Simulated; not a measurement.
NbO2 (rutile)

```yaml
crystal:
  lattice:
    - [4.88949, 0.00000, 0.00000]
    - [0.00000, 4.88949, 0.00000]
    - [0.00000, 0.00000, 2.86664]
  atoms:
    - { symbol: Nb, position: [0.50000, 0.50000, 0.50000] }
    - { symbol: Nb, position: [0.00000, 0.00000, 0.00000] }
    - { symbol: O, position: [0.71128, 0.71128, 0.00000] }
    - { symbol: O, position: [0.28872, 0.28872, 0.00000] }
    - { symbol: O, position: [0.78872, 0.21128, 0.50000] }
    - { symbol: O, position: [0.21128, 0.78872, 0.50000] }
```

The slice is a (010) plane (indices of the conventional cell) through the point (0.211, 0.789, 0.500) (fractional), spanned by u = [001] and v = [100] in vectors of this cell: u (2.87 Å) and v (4.89 Å, at 90° to u). It covers one period; positions are fractions (u, v).

These are LDA (plane waves to 420 eV, PAW, scalar-relativistic) values and carry that method's errors. k mesh 10×10×16. Inside the PAW spheres the values are not all-electron values, and peaks at nuclei hang on which shells count as valence. NbO2 is run without spin polarisation and with no Hubbard U. NbO2 was relaxed with its symmetry unable to fall. This structure of NbO2 comes from the Materials Project and wasn't matched to a measured cell, so whether it has been observed is unchecked; the measured ambient cells at hand have space group No. 88.

Question: Sketch the valence electron density on this plane as a map.

Answer: 
```
|@@@@@@%%**++==--::::::::--==++**%%@@@@|
|@@@@%%##**++==--::::::::--==++**##%%@@|
|%%%%##**++==------::::------==++**##%%|
|******++====----------------====++****|
|++++++====--------------------====++++|
|====--------------------------------==|
|::::::::::::::------------::::::::::::|
|........::::::------------::::::......|
|..........::::----====----::::........|
|      ....::----========----::....    |
|      ..::----====++++====----::..    |
|    ....::--==++++****++++==--::....  |
|    ..::--==++****####****++==--::..  |
|    ..::--==++**##%%%%##**++==--::..  |
|    ..::--++**##%%%%%%%%##**++--::..  |
|  ....::--++**##%%%%%%%%##**++--::....|
|  ....::--++**##%%%%%%%%##**++--::....|
|  ....::--==++**##%%%%##**++==--::....|
|  ....::--==++++********++++==--::....|
|  ......::--====++++++++====--::......|
|........::::----========----::::......|
|............::::::----::::::..........|
|..................::::................|
|::::........      ....      ........::|
|--::::::....                ....::::::|
|====----::....            ....::----==|
|++++====--::..            ..::--====++|
|##****++==--::..        ..::--==++****|
|%%%%##**++==--::..    ..::--==++**##%%|
|@@@@%%##**==--::........::--==**##%%@@|
|@@@@@@%%**++==::::....::::==++**%%@@@@|
|@@@@@@%%##++==--::....::--==++##%%@@@@|
```
Scale: ten equal steps from -1.17 (start of ' ') to 0.89 (end of '@'), in the order ' .:-=+*#%@'. Values: log₁₀ of the valence density in e/Å³. The map has 19 points along u (two characters each, u = 0 at the left) and 32 along v (v = 0 in the bottom row). The scale is logarithmic, as a density can span decades between atoms and voids.
